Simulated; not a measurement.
# Band structure of CmPt2

```
CELL_PARAMETERS angstrom
0.00000 3.81250 3.81250
3.81250 0.00000 3.81250
3.81250 3.81250 0.00000
ATOMIC_POSITIONS crystal
Cm 0.50000 0.50000 0.50000
Cm 0.75000 0.75000 0.75000
Pt 0.12500 0.12500 0.12500
Pt 0.62500 0.12500 0.12500
Pt 0.12500 0.12500 0.62500
Pt 0.12500 0.62500 0.12500
```

Atom numbers follow the list: Cm1, Cm2, Pt3, Pt4, Pt5, Pt6.

The cell comes from COD entry 1524327, which wasn't checked; take it as a given geometry.

Semilocal functionals without a Hubbard term describe localised f shells poorly; where the shell is localised, the real material differs.

Runs of this kind can end on a higher state of the open shell or of the magnetic order, so this needn't be the ground state of the method.

Spin–orbit coupling is left out, though it moves levels of the heavy atoms by tenths of an eV or more.

These are results of DFT, PBE, all-electron LAPW, scalar-relativistic, not measurements.

The runs use a Γ-centred 7×7×7 k mesh, Fermi–Dirac smearing of 0.05 eV, basis error target 1 meV/atom, spin-polarised from start moments Cm1 7, Cm2 7 μB, ending with a cell moment of 13.97 μB.

Points in fractions of the reciprocal vectors of this cell: Γ (0, 0, 0), X (0.5, 0, 0.5), U (0.625, 0.25, 0.625), K (0.375, 0.375, 0.75), L (0.5, 0.5, 0.5), W (0.5, 0.25, 0.75). The path joins them by straight lines in the order Γ–X–U–K–Γ–L–W–X; legs that retrace an earlier one aren't tabulated. Energies are in eV from the Fermi level.

Question: Metal or insulator at this level of theory?

Answer: No gap opens: metallic or semimetallic.

Question: Tabulate bands 111 to 116 of the spin-down channel, counted from the lowest band of the run, along the path.

Answer: 
```
k (1/Å)  point  band 111  band 112  band 113  band 114  band 115  band 116
   0.00      Γ      0.00      0.27      0.27      0.27      0.50      0.53
   0.21            -0.43     -0.43     -0.27     -0.20      0.64      0.66
   0.41            -1.22     -1.17     -0.66      0.22      0.70      0.74
   0.62            -1.74     -1.51     -0.58      0.31      0.77      0.77
   0.82      X     -1.77     -1.77     -0.12     -0.12      0.77      0.77
   0.90            -1.76     -1.67     -0.13     -0.09      0.75      0.76
   0.97            -1.73     -1.54     -0.17     -0.01      0.72      0.74
   1.04            -1.69     -1.40     -0.24      0.10      0.70      0.72
   1.12      U     -1.64     -1.25     -0.33      0.22      0.69      0.69
   1.24            -1.57     -1.13     -0.36      0.20      0.68      0.69
   1.37            -1.52     -1.03     -0.34      0.14      0.69      0.69
   1.49            -1.57     -1.13     -0.36      0.20      0.68      0.69
   1.62      K     -1.64     -1.25     -0.33      0.22      0.69      0.69
   1.84            -1.45     -0.77     -0.63      0.36      0.64      0.68
   2.06            -1.08     -0.80     -0.42      0.24      0.62      0.66
   2.28            -0.50     -0.41     -0.32     -0.02      0.59      0.60
   2.49      Γ      0.00      0.27      0.27      0.27      0.50      0.53
   2.67            -0.58     -0.10     -0.10     -0.05      0.53      0.62
   2.85            -1.30     -0.29      0.08      0.08      0.53      0.68
   3.03            -1.56     -0.34      0.16      0.16      0.53      0.69
   3.21      L     -1.60     -0.33      0.17      0.17      0.53      0.69
   3.35            -1.60     -0.38     -0.12      0.21      0.61      0.68
   3.50            -1.58     -0.68     -0.38      0.25      0.67      0.68
   3.64            -1.52     -1.03     -0.34      0.14      0.69      0.69
   3.79      W     -1.33     -1.33     -0.12     -0.12      0.71      0.71
   3.89            -1.40     -1.40     -0.10     -0.10      0.71      0.71
   4.00            -1.54     -1.54     -0.09     -0.09      0.72      0.72
   4.10            -1.67     -1.67     -0.10     -0.10      0.75      0.75
   4.20      X     -1.77     -1.77     -0.12     -0.12      0.77      0.77
```

The run behind this (6 atoms in its input) needed 6 min of wall time on 2 threads (processor not recorded). The program was a development build.
